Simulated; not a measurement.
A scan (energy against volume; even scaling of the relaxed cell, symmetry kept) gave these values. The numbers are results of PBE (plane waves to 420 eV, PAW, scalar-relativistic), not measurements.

| Property | Result |
|---|---|
| Bulk modulus at fixed cell shape B₀ (third-order Birch-Murnaghan fit) | 39.5 GPa |
| Pressure derivative B₀′ (fit) | 3.3 |
| Equilibrium volume of the fit | 14.40 Å³/atom |

Of these crystals, all scanned alike, which one is it?
(A) CdSiP₂ (chalcopyrite)
(B) GeO₂ (alpha-quartz type, space group P3_121)
(C) BN (wurtzite)
(D) Hf (hcp, Mg type)

B, GeO₂ (alpha-quartz type, space group P3_121). The others have, for the bulk modulus at fixed cell shape: Hf 107 GPa, CdSiP2 74.6 GPa, BN 371 GPa

All were relaxed with their symmetry unable to fall. Hf is run without spin polarisation. Relaxed CdSiP2 has the space group of a phase filed in the COD or a table of measured cells, and wasn't matched to it further. Spin-orbit coupling is left out. With the shape held, the modulus is that of even scaling; a crystal free to change shape is softer.

(Under strain, the slope of the energy per volume gives the stress and its curvature an elastic modulus.)
